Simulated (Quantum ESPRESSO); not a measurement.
Field gradients of NaAsF6 from a PBE PAW density (pw.x of a modified build of Quantum ESPRESSO, JTH datasets) with the all-electron reconstruction of Petrilli and co-workers. The input of pw.x:

```
&CONTROL
  calculation = 'scf'
  prefix = 'x'
  pseudo_dir = './pseudo'
  outdir = './out'
  tprnfor = .true.
/
&SYSTEM
  ibrav = 0
  nat = 8
  ntyp = 3
  ecutwfc = 60
  ecutrho = 240
  occupations = 'fixed'
  nbnd = 37
/
&ELECTRONS
  conv_thr = 1e-11
/
ATOMIC_SPECIES
Na 22.990 Na.GGA_PBE-JTH.UPF
As 74.922 As.GGA_PBE-JTH.UPF
F 18.998 F.GGA_PBE-JTH.UPF
CELL_PARAMETERS angstrom
    0.000000000000     3.963134750000     4.022880500000
    3.963134750000     0.000000000000     4.022880500000
    3.963134750000     3.963134750000     0.000000000000
ATOMIC_POSITIONS crystal
Na     0.500000000000     0.500000000000     0.500000000000
As    -0.000000000000     0.000000000000    -0.000000000000
F      0.781701611400     0.781701611400     0.218298388600
F      0.218298388600     0.218298388600     0.781701611400
F      0.221122061500     0.778877938500     0.778877938500
F      0.778877938500     0.221122061500     0.221122061500
F      0.778877938500     0.221122061500     0.778877938500
F      0.221122061500     0.778877938500     0.221122061500
K_POINTS automatic
5 5 5 0 0 0
```
The cell was made here from a computed Materials Project entry: strained by +1 % along the cube axis and by -0.5 % across it, atoms relaxed (PBE without dispersion, pw.x of Quantum ESPRESSO, symmetry kept). The parent is NaAsF6 in Fm-3m; whether this form has been observed was not checked. Stability against distortions was not tested.

Vzz is the sum of three terms, each taken along its main axis: the smooth valence density, the ions (nucleus and frozen core) with the augmentation charges of all other spheres, and the all-electron minus smooth density in the atom's own sphere. The split hangs on the datasets.  Cores are frozen. Against all-electron runs on small test molecules, this scheme's |Vzz| missed by −6 to +4 % (−29 % in KF) on F. Na had no test against all-electron runs.

```
site                   smooth valence density  ions and other spheres  own sphere  Vzz (a.u.)
---------------------  ----------------------  ----------------------  ----------  ----------
Na (atom 1)                             0.031                  -0.030  (withheld)  (withheld)
F1 (atoms 3, 4)                        -0.198                   0.574  (withheld)  (withheld)
F2 (atoms 5, 6, 7, 8)                  -0.210                   0.584  (withheld)  (withheld)
```

Problem. What belongs in the gaps?

Solution. 
- Na (atom 1), own sphere: 0.027
- Na (atom 1), Vzz (a.u.): 0.028
- F1 (atoms 3, 4), own sphere: 1.775
- F1 (atoms 3, 4), Vzz (a.u.): 2.151
- F2 (atoms 5, 6, 7, 8), own sphere: 1.758
- F2 (atoms 5, 6, 7, 8), Vzz (a.u.): 2.132
